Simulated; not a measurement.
Formation energies at 0 K from r²SCAN (plane waves, PAW), against the elements in the same set-up, with no fitted corrections:

```tsv
phase	ΔH_f (eV/atom)
LiPt3, Cu3Au type	-0.459
Li2Pt, P6/mmm (Li on 2d, Pt on 1a)	-0.554
LiPt2, cubic Laves (MgCu2 type)	-0.468
```

Question: Is LiPt, P-6m2 (Li on 1b, Pt on 1e) stable against these phases and the elements? Estimate its formation energy too.

Answer: Its ΔH_f is -0.644 eV/atom. The lowest competing mixture is 0.60 Li2Pt + 0.40 LiPt3 (fractions of atoms) at -0.516 eV/atom, so it lies 128 meV/atom below it and is stable within this set. The full set behind this holds at least three quarters of the ordered compounds of these elements in the selection from the Crystallography Open Database that was checked; others could change the result.

Standing as an ambient phase not checked: LiPt, P-6m2 (Li on 1b, Pt on 1e); LiPt3, Cu3Au type; Li2Pt, P6/mmm (Li on 2d, Pt on 1a); LiPt2, cubic Laves (MgCu2 type). All cells were relaxed under the symmetry of their starts (and spin orders); stability against distortions was not tested throughout. Rows with no word on spin ran without spin polarisation. Spin–orbit coupling is left out wherever it is not named.

Potentials: the later of the program's two PAW sets.

Formation energies count from the lowest solids of the elements computed at the same level, not from gases.
